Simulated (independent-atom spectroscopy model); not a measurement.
# X-ray reflectivity of Ni / Sc / MoSe₂ / WS₂ / GaAs

Calculated: specular X-ray reflectivity by Parratt recursion with Névot-Croce roughness and Henke factors; no beam divergence or background; θ is the grazing angle of incidence, not 2θ. Photon energy 17479.3 eV; layers from the top.

| layer | density (g/cm³) | thickness (nm) | roughness of its top (nm) |
| --- | --- | --- | --- |
| Ni | 8.36 | 16.8 | 0.48 |
| Sc | 2.58 | 4.12 | 0.5 |
| MoSe₂ | 6.39 | 5.68 | 0.82 |
| WS₂ | 7.39 | 54.7 | 0.45 |
| GaAs | 5.32 | substrate | 0.16 |

(θ (°), log₁₀ R): (0.060, -0.01), (0.070, -0.01), (0.080, -0.02), (0.090, -0.02), (0.100, -0.02), (0.110, -0.02), (0.120, -0.03), (0.130, -0.03), (0.140, -0.04), (0.150, -0.05), (0.160, -0.08), (0.170, -0.09), (0.180, -0.11), (0.190, -0.17), (0.200, -0.31), (0.210, -0.64), (0.220, -1.38), (0.230, -1.80), (0.240, -1.25), (0.250, -0.99), (0.260, -1.05), (0.270, -1.09), (0.280, -1.35), (0.290, -1.70), (0.300, -2.45), (0.310, -2.92), (0.320, -2.26), (0.330, -1.74), (0.340, -1.71), (0.350, -1.67), (0.360, -1.74), (0.370, -2.05), (0.380, -2.23), (0.390, -3.05), (0.400, -3.19), (0.410, -3.27), (0.420, -2.59), (0.430, -2.64), (0.440, -2.49), (0.450, -2.49), (0.460, -2.64), (0.470, -2.53), (0.480, -2.80), (0.490, -2.79), (0.500, -3.04), (0.510, -3.48), (0.520, -3.58), (0.530, -3.87), (0.540, -3.25), (0.550, -3.29), (0.560, -2.93), (0.570, -3.00), (0.580, -3.04), (0.590, -3.00), (0.600, -3.37), (0.610, -3.36), (0.620, -3.74), (0.630, -4.18), (0.640, -4.22), (0.650, -4.19)

The reflectivity stays below one half from 0.2° on. Away from its ends the grid shows 9 minima deeper than 0.02 in log₁₀ R, and log₁₀ R is -4.2 at 0.65°. Above the critical angle this step would barely resolve the fastest fringes.
